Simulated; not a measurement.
A distorted cell of TiS$_{2}$ (CdI2 type):

```yaml
crystal:
  lattice:
    - [3.37553, 0.00000, 0.00000]
    - [-1.68777, 2.92330, 0.00000]
    - [0.00000, 0.00000, 5.68271]
  atoms:
    - { symbol: Ti, position: [0.00000, 0.00000, 0.00000] }
    - { symbol: S, position: [0.33333, 0.66667, 0.24936] }
    - { symbol: S, position: [0.66667, 0.33333, 0.75064] }
```

Method: r2SCAN+rVV10 (plane waves to 500 eV, PAW, scalar-relativistic). k mesh 16×16×8 (Γ-centred), Fermi-Dirac smearing 0.05 eV. E stands for the smeared free energy. Compression counts positive. TiS2 is run without spin polarisation. TiS2 was relaxed with its symmetry unable to fall.

**Question.** What is the stress tensor (GPa)?

**Answer.** 
```
    2.1      0.0      0.0
    0.0      2.1      0.0
    0.0      0.0      0.7
```
The pressure, a third of the trace, is 1.6 GPa.

**Question.** It is the relaxed cell scaled evenly to V/V₀ = 0.970, atoms relaxed where free. What is its energy relative to the relaxed cell?

**Answer.** 3 meV/atom.

(A scan under strain: stresses follow from slopes of the energy per volume, elastic moduli from its curvatures.)
